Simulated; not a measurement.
Unnamed-code input:

Unnamed-code input:
```yaml
crystal:
  lattice:
    - [-1.6006959984, 1.6006959984, 2.9381195653]
    - [1.6006959984, -1.6006959984, 2.9381195653]
    - [1.6006959984, 1.6006959984, -2.9381195653]
  atoms:
    - { symbol: Nb, position: [0.0, 0.0, 0.0] }
    - { symbol: C, position: [0.6150844528, 0.6150844528, 0.0] }
    - { symbol: C, position: [0.3849155472, 0.3849155472, 0.0] }
kpoints:
  mp_grid: { grid: [18, 18, 18] }
hamiltonian:
  xc: r2scan
  pseudopotentials: { kind: paw }
scf:
  occupations: { method: gaussian, width: 0.05 }
relax:
  f_tol: 0.002
  max_steps: 60
  cell: { stress_tol: 0.03 }
output: { eigenvalues: true }
```

Output (shortened):

```
Relaxation: its limit of steps is 60 (relax.max_steps)
Pseudopotentials: kind: paw
Pseudopotential: Nb, paw, valence charge 13
Pseudopotential: C, paw, valence charge 4
Functional definition: r2SCAN
Crystal: 3 atoms, lattice volume = 30.113 Å³
Basis set: ecut = 500 eV, 771 PW (Γ), exchange–correlation on 120×120×120 points (64 copies of the dense FFT grid, shifted against one another)
Bands: 15, of which v1, the nominal top of the filled ones, is band 11 counted from 1 (10 counted from 0)
Symmetry: 16 space group operations
Space group: I4/mmm (ITA 139), of the structure as read, at distance tolerance 3.1e-5 Å
k-points: 480 of 5832
PAW frozen core: Nb, regenerated for the run's functional
PAW frozen core: C, regenerated for the run's functional
Initial wavefunctions: pseudopotential atomic-orbital guess
Eigensolver: davidson
Functional: x = r2scan, c = r2scan; τ floored in thin density (d = 2e-4 eV/Å³)
all-band conjugate gradients solve this SCF's bands
SCF 1 converged in 6 iterations: F = -5065.723751 eV  dr2 = 5.21e-8
relax step   1: F+E_penalty+E_count = -5065.72375106 eV  Δ(F+E_penalty+E_count) = +0.000e0 eV  max|allowed force component| = 5.640e-3 eV/Å  Δτ_max = 0.0000 Å  P = +0.113 GPa  Ω = 30.113 Å³  (6 SCF iters, dr2 threshold 1.00e-7 eV, accepted)
density extrapolation: transplant  |δρ|_rms = 6.554e-2 e/Å³  SAD shift = 7.843e-4 e/Å³
Crystal: 3 atoms, lattice volume = 30.136 Å³
Initial density: handed on by an earlier stage of this run
Initial wavefunctions: those handed on with the density
SCF 2 converged in 4 iterations: F = -5065.723764 eV  dr2 = 4.32e-8
relax step   2: F+E_penalty+E_count = -5065.72376388 eV  Δ(F+E_penalty+E_count) = -1.282e-5 eV  max|allowed force component| = 8.119e-3 eV/Å  Δτ_max = 0.0000 Å  P = -0.048 GPa  Ω = 30.136 Å³  energy of the carried Pulay correction = -1.095e-5 eV  (4 SCF …
density extrapolation: transplant  |δρ|_rms = 6.555e-2 e/Å³  SAD shift = 2.818e-4 e/Å³
Crystal: 3 atoms, lattice volume = 30.136 Å³
SCF 3 converged in 3 iterations: F = -5065.723769 eV  dr2 = 2.83e-8
relax step   3: F+E_penalty+E_count = -5065.72376920 eV  Δ(F+E_penalty+E_count) = -5.320e-6 eV  max|allowed force component| = 2.586e-3 eV/Å  Δτ_max = 0.0000 Å  P = -0.008 GPa  Ω = 30.136 Å³  energy of the carried Pulay correction = -1.073e-5 eV  (3 SCF …
density extrapolation: transplant  |δρ|_rms = 6.560e-2 e/Å³  SAD shift = 2.566e-5 e/Å³
Crystal: 3 atoms, lattice volume = 30.136 Å³
SCF 4 converged in 4 iterations: F = -5065.723769 eV  dr2 = 1.60e-10
relax step   4: F+E_penalty+E_count = -5065.72376935 eV  Δ(F+E_penalty+E_count) = -1.527e-7 eV  max|allowed force component| = 6.800e-4 eV/Å  Δτ_max = 0.0000 Å  P = +0.000 GPa  Ω = 30.136 Å³  energy of the carried Pulay correction = -1.066e-5 eV  (4 SCF …
Crystal: 3 atoms, lattice volume = 30.136 Å³
Initial wavefunctions: pseudopotential atomic-orbital guess (no wavefunctions were taken with the density)
SCF 5 converged in 4 iterations: F = -5065.723779 eV  dr2 = 4.85e-12
relax step   5: F+E_penalty+E_count = -5065.72377898 eV  Δ(F+E_penalty+E_count) = -9.626e-6 eV  max|allowed force component| = 6.723e-4 eV/Å  Δτ_max = 0.0000 Å  P = +0.000 GPa  Ω = 30.136 Å³  stress off target by 7.51e-3 GPa  SCF on the basis re-selected at …
SCF converged after 4 iterations
Stability not checked: this state was not tested for a lower state beside it, because too few of the mixer's solves of this state at the end of the SCF gave a …
Free energy (F): -5065.723779 eV
Harris-Foulkes:  -5065.723779 eV  (|F-HF|=1.82e-12)
Internal energy: -5065.722141 eV  (E = F + TS)
E sigma→0 (E₀):  -5065.722960 eV
Entropy (-TS):   -0.001638 eV (-0.546 meV/atom)
Fermi energy:    16.417928 eV
--- Per-component energies (eV) ---
  E_band       = -62.478016
  E_kinetic    = 571.263056
  E_local      = -850.851898  (includes V_loc(G=0)·N_el)
  E_nonlocal   = 172.283080
  E_hartree    = 254.960301
  E_xc         = -264.709885
  E_vxc        = -367.122325  (∫ρ·V_xc dr)
  E_paw        = -3290.436763  (= ΣΔE_a)
  E_vpaw       = -119.340441  (= ΣTr[D̂ρ^β])
  E_aug_tail   = 0.000013  (compensation charges beyond the density's cutoff)
  E_vtau       = 21.369894  (kinetic-family band-sum trace: ∫τ·v_τ [+ j·A + Jᵃ·Aᵃ] dr)
  E_ewald      = -1657.988066
  E_core_change = -0.241978  (= ΣΔE_core)
  E_smearing   = -0.001638  (= −TS)
  E_closure    =  0.000000  (closes the sum)
  Σ components = -5065.723779   (vs F -5065.723779, Δ=0.00e0)
--- Forces (eV/Å), atoms counted from 1 ---
  atom   1  Nb     0.00000000     0.00000000     0.00000000
  atom   2  C      0.00000000     0.00000000     0.00067232
  atom   3  C      0.00000000     0.00000000    -0.00067232
  max |Σ_I F_I| component: 4.16e-17 eV/Å
--- Stress (GPa, compression-positive) ---
       -0.003311       0.000000       0.000000
        0.000000      -0.003311       0.000000
        0.000000       0.000000       0.007510
  P = ⅓ Tr σ = 0.0003 GPa (0.003 kbar)
  The stress holds the Pulay correction. Without it, at fixed plane waves, as pw.x and ABINIT print it: P = -0.0730 GPa
  The stress includes an estimate of the error left by incomplete SCF convergence (largest component 0.0001 GPa).
--- Band table (eV; the first three rows and the last of 480) ---
  k-point 0: bands = ["-41.4445", "-16.7089", "-16.7089", "-16.5487", "-1.7511", "8.2245", "11.0196", "13.0776", "13.0776", "13.5000", "13.5000", "13.6825", "16.9370", "18.5184", "23.8599"]
  k-point 1: bands = ["-41.4422", "-16.7255", "-16.7187", "-16.5499", "-1.6742", "8.2652", "10.7853", "12.4822", "12.6710", "13.3703", "13.8968", "14.2358", "17.3453", "18.8795", "23.3149"]
  k-point 2: bands = ["-41.4356", "-16.7715", "-16.7468", "-16.5534", "-1.4637", "8.3663", "10.3368", "11.3907", "12.2106", "13.0206", "14.8269", "15.1211", "17.7885", "20.0334", "22.1611"]
  k-point 479: bands = ["-41.4242", "-16.8092", "-16.7570", "-16.7570", "-1.0031", "6.3758", "11.8015", "11.8015", "12.7756", "13.1235", "17.3496", "17.4858", "17.4858", "21.3176", "22.0339"]
  band table: 15 of 15 bands, residual norms ≤ 1.0e-3 eV
--- Relaxed structure (4 steps of the walk, 4 accepted, 1 SCFs on fresh bases) ---
  F+E_penalty+E_count = -5065.72377898 eV   max|allowed force component| = 6.723e-4 eV/Å   (the final SCF, on the basis selected at the relaxed cell)
to start a new deck from the relaxed geometry:
  cell:  # Å, volume = 30.1358 Å³
    - [-1.6016535175403848, 1.6016535175403848, 2.9368780388343203]
    - [1.6016535175403848, -1.6016535175403848, 2.9368780388343203]
    - [1.6016535175403848, 1.6016535175403848, -2.9368780388343203]
  atoms:
    - { symbol: Nb, position: [0.0, 0.0, 0.0] }
    - { symbol: C, position: [0.6150849095993166, 0.6150849095993166, 0.0] }
    - { symbol: C, position: [0.38491509040068334, 0.38491509040068334, 0.0] }
```

Cost: about 2.5 core-minutes (a rough figure) on shared cores.

The start of the workflow was typed in or built on a structure type; neither database checked (COD, Materials Project) lists it. Whether it is the stable phase at ambient conditions was not checked. The cell was relaxed with r²SCAN under the symmetry of its start; its stability against distortions is not shown here. The run is not spin-polarised. Its formation energy is positive at this level, so the cell may be metastable or incomplete. Scalar-relativistic: spin–orbit coupling is off unless named, which matters more the heavier the elements.

Potentials: the later of the program's two PAW sets.

The unnamed code is a plane-wave DFT program.
